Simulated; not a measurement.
Starting cell, ZrS$_{2}$ (CdI2 type):

```yaml
crystal:
  lattice:
    - [3.67430, 0.00000, 0.00000]
    - [-1.83715, 3.18204, 0.00000]
    - [0.00000, 0.00000, 5.86030]
  atoms:
    - { symbol: Zr, position: [0.00000, 0.00000, 0.00000] }
    - { symbol: S, position: [0.33333, 0.66667, 0.24615] }
    - { symbol: S, position: [0.66667, 0.33333, 0.75385] }
```

In this cell atom 3 (S, nearest neighbour Zr at 2.565 Å; its periodic images, 3.7 Å or more away, move with it) is moved by s towards the nearest neighbour, unit vector (-0.716, -0.413, 0.562); all other atoms and the cell stay fixed.

The numbers are results of r2SCAN+rVV10 (plane waves to 500 eV, PAW, scalar-relativistic), not measurements. k mesh 8×8×5 (Γ-centred), Fermi-Dirac smearing 0.05 eV. Compression counts positive. F∥ is the force on the atom along that direction. ZrS2 is run without spin polarisation. ZrS2 was relaxed with its symmetry unable to fall.

```tsv
s (Å)	F∥ (eV/Å)	P (GPa)
-0.260	1.038	-3.07
-0.208	0.901	-2.57
-0.156	0.738	-2.02
-0.104	0.541	-1.42
-0.052	0.299	[?]
0.000	0.000	0.02
0.052	-0.369	0.88
0.104	-0.823	1.87
0.156	[?]	[?]
0.208	-2.057	[?]
0.260	-2.880	5.86
```

### Question
What belongs in the gaps?

### Answer

- -0.052, P (GPa): -0.74
- 0.156, F∥ (eV/Å): -1.379
- 0.156, P (GPa): 3.01
- 0.208, P (GPa): 4.33

(A displaced cell: forces are minus the slopes of the energy, force constants its curvatures, and phonons follow from these.)
